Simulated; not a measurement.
Input for the program (plane-wave DFT, PAW):

```yaml
crystal:
  lattice:
    - [5.3526147675, 0.0, 0.0]
    - [0.0, 5.3526147675, 0.0]
    - [0.0, 0.0, 5.3526147675]
  atoms:
    - { symbol: Sr, position: [0.0, 0.5, 0.5] }
    - { symbol: Sr, position: [0.5, 0.0, 0.5] }
    - { symbol: Sr, position: [0.5, 0.5, 0.0] }
    - { symbol: Ag, position: [0.0, 0.0, 0.0] }
basis:
  ecutwfc: 420
kpoints:
  mp_grid: { grid: [8, 8, 8] }
hamiltonian:
  xc: pbesol
scf:
  occupations: { method: gaussian, width: 0.1 }
output:
  forces: true
  stress: true
  eigenvalues: true
```

Command:
```bash
dft run input.yaml --threads 1 --pin off --max-ram 1331MiB --backend cpu --events-out ev --progress --plain --runs-dir out
```

Level of theory: DFT PBEsol, scalar-relativistic, plane waves, PAW.

Abridged output (iterations and final results):

```
SCF iter   1: F=—  HF=-17998.663326 eV  |F-HF|=—  |Δ(HF+E_count)|=         —  Δρ=3.41e-3  dr2=2.71e-2  ethr=1.77e-3  ⟨swp⟩=9.4  Hψ=5485  notcnv=0
SCF iter   2: F=—  HF=-17998.661311 eV  |F-HF|=—  |Δ(HF+E_count)|=   2.01e-3  Δρ=1.35e-3  dr2=4.69e-3  ethr=5.53e-5  ⟨swp⟩=2.0  Hψ=1625  notcnv=0  defer=1
SCF iter   3: F=—  HF=-17998.660779 eV  |F-HF|=—  |Δ(HF+E_count)|=   5.32e-4  Δρ=7.06e-4  dr2=1.62e-3  ethr=9.58e-6  ⟨swp⟩=1.7  Hψ=1099  notcnv=0  defer=2
SCF iter   4: F=—  HF=-17998.660543 eV  |F-HF|=—  |Δ(HF+E_count)|=   2.36e-4  Δρ=2.08e-4  dr2=7.67e-5  ethr=3.30e-6  ⟨swp⟩=2.0  Hψ=1331  notcnv=0  defer=4
SCF iter   5: F=—  HF=-17998.660500 eV  |F-HF|=—  |Δ(HF+E_count)|=   4.35e-5  Δρ=7.76e-5  dr2=1.39e-5  ethr=1.57e-7  ⟨swp⟩=2.7  Hψ=1848  notcnv=0  defer=4
SCF iter   6: F=—  HF=-17998.660497 eV  |F-HF|=—  |Δ(HF+E_count)|=   2.55e-6  Δρ=1.09e-5  dr2=2.01e-7  ethr=2.85e-8  ⟨swp⟩=2.0  Hψ=1333  notcnv=0  defer=4
SCF iter   7: F=-17998.660497 eV  HF=-17998.660497 eV  |F-HF|=8.29e-9  |Δ(HF+E_count)|=   4.57e-8  Δρ=3.18e-6  dr2=2.20e-8  ethr=2.04e-10  ⟨swp⟩=8.1  Hψ=5116  notcnv=0
SCF 1 converged in 7 iterations: F = -17998.660497 eV  dr2 = 2.20e-8
SCF converged after 7 iterations
Free energy (F): -17998.660497 eV
Harris-Foulkes:  -17998.660497 eV  (|F-HF|=8.29e-9)
Internal energy: -17998.639148 eV  (E = F + TS)
E sigma→0 (E₀):  -17998.649822 eV
Entropy (-TS):   -0.021350 eV (-5.337 meV/atom)
Fermi energy:    7.501163 eV
--- Per-component energies (eV) ---
  E_band       = -744.848696
  E_kinetic    = 1255.882707
  E_local      = -5757.727312  (includes V_loc(G=0)·N_el)
  E_nonlocal   = 695.185648
  E_hartree    = 2155.590891
  E_xc         = -693.664002
  E_vxc        = -712.240669  (∫ρ·V_xc dr)
  E_paw        = -11768.572839  (= ΣΔE_a)
  E_vpaw       = -537.120973  (= ΣTr[D̂ρ^β])
  E_aug_tail   = 0.000287  (compensation charges beyond the density's cutoff)
  E_ewald      = -3886.060309
  E_core_change = 0.725781  (= ΣΔE_core)
  E_smearing   = -0.021350  (= −TS)
--- Forces (eV/Å), atoms counted from 1 ---
  atom   1  Sr     0.00000000     0.00000000     0.00000000
  atom   2  Sr     0.00000000     0.00000000     0.00000000
  atom   3  Sr     0.00000000     0.00000000     0.00000000
  atom   4  Ag     0.00000000     0.00000000     0.00000000
--- Stress (GPa, compression-positive) ---
       -0.102321       0.000000       0.000000
        0.000000      -0.102321       0.000000
        0.000000       0.000000      -0.102321
  P = ⅓ Tr σ = -0.1023 GPa (-1.023 kbar)
--- Band table (eV; the first three rows and the last of 35) ---
  k-point 0: bands = ["-84.2702", "-47.7622", "-47.7622", "-47.7622", "-28.7031", "-28.6341", "-28.6341", "-10.9272", "-10.9272", "-10.9272", "-10.6585", "-10.6585", "-10.6585", "-10.5058", "-10.5058", "-10.5058", "3.0652", "3.2402", "3.2402", "3.2985", "3.2985", "3.2985", "5.9566", "7.8838", "7.8838", "8.3001", "8.3001", "8.3001", "9.1075", "9.1075"]
  k-point 1: bands = ["-84.2702", "-47.7622", "-47.7622", "-47.7622", "-28.7008", "-28.6364", "-28.6341", "-10.9182", "-10.9182", "-10.9136", "-10.6617", "-10.6617", "-10.6599", "-10.5242", "-10.5124", "-10.5124", "3.1708", "3.2488", "3.2568", "3.3004", "3.3042", "3.3042", "6.0020", "7.5664", "7.9888", "8.2638", "8.2638", "8.3282", "9.1082", "9.1082"]
  k-point 2: bands = ["-84.2702", "-47.7622", "-47.7622", "-47.7622", "-28.6943", "-28.6429", "-28.6340", "-10.8937", "-10.8937", "-10.8738", "-10.6720", "-10.6720", "-10.6634", "-10.5754", "-10.5283", "-10.5283", "3.2692", "3.2751", "3.3052", "3.3181", "3.3181", "3.5030", "5.9772", "7.0755", "8.1616", "8.1616", "8.2917", "8.4027", "9.1588", "9.1588"]
  k-point 34: bands = ["-84.2702", "-47.7622", "-47.7622", "-47.7622", "-28.6567", "-28.6567", "-28.6567", "-11.0807", "-10.8887", "-10.8887", "-10.8887", "-10.5184", "-10.5184", "-10.5182", "-10.5182", "-10.5182", "3.2409", "3.2409", "3.2409", "3.3961", "3.3961", "4.9283", "7.0215", "7.0215", "7.0215", "7.8224", "7.8224", "7.8224", "8.3605", "10.0220"]
```

Self-consistency was reached.

Run time: the PBEsol single point behind this (4 atoms in its input) took 4.8 s of wall time on one thread (processor not recorded). The program was a development build.
